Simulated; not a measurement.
## Property card for two-dimensional WAs4Si2

WAs4Si2:
```
CELL_PARAMETERS angstrom
      3.62344     0.00000     0.00000
     -1.81172     3.13799     0.00000
      0.00000     0.00000    46.00000
ATOMIC_POSITIONS crystal
  As 0.33333 0.66667 0.39219
  Si 0.66667 0.33333 0.41634
  As 0.66667 0.33333 0.46758
  W  0.00000 0.00000 0.50000
  As 0.66667 0.33333 0.53242
  Si 0.66667 0.33333 0.58366
  As 0.33333 0.66667 0.60781
```
The layer is periodic in x and y and isolated along z.

Method: DFT-PBE with PAW potentials. Lattice and atoms are relaxed at this level; other levels are named.

Structure:

```
Item                                         Value
-------------------------------------  -----------
In-plane lattice                       a = 3.623 Å
Distance between the outermost nuclei       9.92 Å
```

Electronic structure:

```
Quantity                                                                         Value
--------------------------------------------------------------------  ----------------
Band gap                                                              0.49 eV (direct)
Valence-band maximum                                                              at K
Conduction-band minimum                                                           at K
Ionisation potential (Kohn–Sham)                                               4.64 eV
Electron affinity (Kohn–Sham)                                                  4.16 eV
Electron effective mass, in the valley at K                                    0.27 mₑ
Hole effective mass, in the valley at K                                        0.28 mₑ
Electron effective mass with spin–orbit coupling, in the valley at K           0.10 mₑ
Hole effective mass with spin–orbit coupling, in the valley at K               0.10 mₑ
Gap with spin–orbit coupling                                                   0.20 eV
```

Space group P-6m2 (MA2Z4 (prismatic core, outer Z over the empty site)-type). The layer was typed in or built on a layer type; whether it exists free-standing was not checked. The cell was relaxed with PBE under the symmetry of its start; whether a distortion lowers the energy is not shown. The run is not spin-polarised. Scalar-relativistic: spin–orbit coupling is off unless named, which matters more the heavier the elements.

Potentials: the later of the program's two PAW sets.
